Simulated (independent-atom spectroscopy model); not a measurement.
X-ray reflectivity of Ta / SrTiO₃

Simulated: specular X-ray reflectivity by Parratt recursion with Névot-Croce roughness and Henke factors; no beam divergence or background; θ is the grazing angle of incidence, not 2θ. Photon energy 10000 eV; layers from the top.

```
 layer  density (g/cm³)  thickness (nm)  roughness of its top (nm)
    Ta            15.64            29.2                       0.57
SrTiO₃             5.12       substrate                       0.68
```

| θ (°) | log₁₀ R |
| --- | --- |
| 0.08 | -0.03 |
| 0.11 | -0.04 |
| 0.14 | -0.06 |
| 0.17 | -0.07 |
| 0.2 | -0.09 |
| 0.23 | -0.11 |
| 0.26 | -0.13 |
| 0.29 | -0.17 |
| 0.32 | -0.21 |
| 0.35 | -0.30 |
| 0.38 | -0.47 |
| 0.41 | -0.73 |
| 0.44 | -1.02 |
| 0.47 | -1.21 |
| 0.5 | -1.35 |
| 0.53 | -1.67 |
| 0.56 | -1.63 |
| 0.59 | -1.79 |
| 0.62 | -2.13 |
| 0.65 | -2.03 |
| 0.68 | -2.08 |
| 0.71 | -2.47 |
| 0.74 | -2.46 |
| 0.77 | -2.35 |
| 0.8 | -2.61 |
| 0.83 | -2.93 |
| 0.86 | -2.70 |
| 0.89 | -2.72 |
| 0.92 | -3.11 |
| 0.95 | -3.20 |
| 0.98 | -2.98 |
| 1.01 | -3.11 |
| 1.04 | -3.54 |
| 1.07 | -3.44 |
| 1.1 | -3.28 |
| 1.13 | -3.49 |
| 1.16 | -3.89 |
| 1.19 | -3.69 |
| 1.22 | -3.59 |
| 1.25 | -3.86 |

The reflectivity stays below one half from 0.38° on. Away from its ends the grid shows 7 minima deeper than 0.02 in log₁₀ R, and log₁₀ R is -3.9 at 1.25°.
